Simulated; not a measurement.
ZnInGaO₄:
```xyz
7
Lattice="1.6576 0.9570 8.5841 -1.6576 0.9570 8.5841 0.0000 -1.9140 8.5841" Properties=species:S:1:pos:R:3 pbc="T T T"
Zn     0.0000     0.0000     5.6318
In     0.0000     0.0000     0.0759
Ga     0.0000     0.0000    20.2705
O      0.0000     0.0000     7.5997
O      0.0000     0.0000    18.3160
O      0.0000     0.0000     3.1203
O      0.0000     0.0000    22.2429
```

x, y and z are the axes in which the lattice vectors are written.

Problem. Give the proper piezoelectric stress tensor with relaxed ions from PBEsol in a plane-wave PAW code.

Solution. In C/m², rows x, y, z, Voigt columns; mesh uncertainty up to 0.00.
```
 0.00   0.00   0.00   0.00  -0.22   0.21
 0.21  -0.21   0.00  -0.22   0.00   0.00
-0.29  -0.29   0.66   0.00   0.00   0.00
```

The elastic tensor of the same run (GPa):

```
 251   140   125  -8.6   0.0   0.0
 140   251   125   8.6   0.0   0.0
 125   125   258   0.0   0.0   0.0
-8.6   8.6   0.0  60.8   0.0   0.0
 0.0   0.0   0.0   0.0  60.8  -8.6
 0.0   0.0   0.0   0.0  -8.6  55.7
```

Problem. Convert to strain constants d = e·S.

Solution. In pC/N:
```
 0.0   0.0   0.0   0.0  -3.2   3.3
 1.6  -1.6   0.0  -3.2   0.0   0.0
-2.3  -2.3   4.8   0.0   0.0   0.0
```

Space group R3m. Symmetry was held in the PBEsol relaxation. Signs of piezoelectric constants follow the polarity of the cell as given.

Potentials: the earlier of the program's two PAW sets. The files were generated under PBE; for other functionals the program regenerates the frozen cores, and for LDA and PBEsol the local potential too.
